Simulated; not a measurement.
Co₃W:
```yaml
crystal:
  lattice:
    - [3.55054, 0.00000, 0.00000]
    - [0.00000, 3.55054, 0.00000]
    - [0.00000, 0.00000, 3.55054]
  atoms:
    - { symbol: Co, position: [0.50000, 0.50000, 0.00000] }
    - { symbol: Co, position: [0.00000, 0.50000, 0.50000] }
    - { symbol: Co, position: [0.50000, 0.00000, 0.50000] }
    - { symbol: W, position: [0.00000, 0.00000, 0.00000] }
```
The run is spin-polarised; directions of the spins, atom by atom: − − − + (small moments, about 0.2 μB on each Co and 0.1 μB on W).

Relaxed with PBEsol. Special points in fractions of this cell's reciprocal vectors: Γ (0.000, 0.000, 0.000); X (0.000, 0.500, 0.000); M (0.500, 0.500, 0.000); R (0.500, 0.500, 0.500).

Task: List the band energies nearest the Fermi level at these points for plane-wave PAW PBEsol.

Result: In eV from the Fermi level; about four levels below and three above (degenerate sets whole), none deeper than 8.9 eV; points with the same levels are listed once.

```
k                                  below                above
---  -----------------------------------  -------------------
Γ ↑        -1.87 -1.87 -1.87 -0.42 -0.42  0.14 0.54 0.54 0.54
X ↑              -0.98 -0.98 -0.94 -0.20       0.06 0.06 0.54
M ↑              -1.15 -1.15 -0.93 -0.57       0.71 0.71 1.00
R ↑              -1.84 -1.84 -1.84 -0.65       0.13 0.13 0.13
Γ ↓  -2.09 -2.09 -2.09 -0.60 -0.60 -0.12       0.19 0.19 0.19
X ↓              -1.15 -0.38 -0.08 -0.08       0.19 1.02 1.23
M ↓              -1.31 -1.31 -1.10 -0.89       0.58 0.58 1.06
R ↓              -0.65 -0.05 -0.05 -0.05       0.15 0.15 0.15
```

Space group Pm-3m (Cu3Au type). The workflow started from a Materials Project entry (that database holds measured and hypothetical structures alike); the Crystallography Open Database copy checked does not list it. COD files the formula under space group No. 194. Its standing as an ambient phase is unchecked. Symmetry was held in the PBEsol relaxation; whether a distortion lowers the energy is not shown. Magnetic state: ferrimagnetic, the only order run, not a proven ground state. Spin–orbit coupling is left out wherever it is not named.

Potentials: the later of the program's two PAW sets.
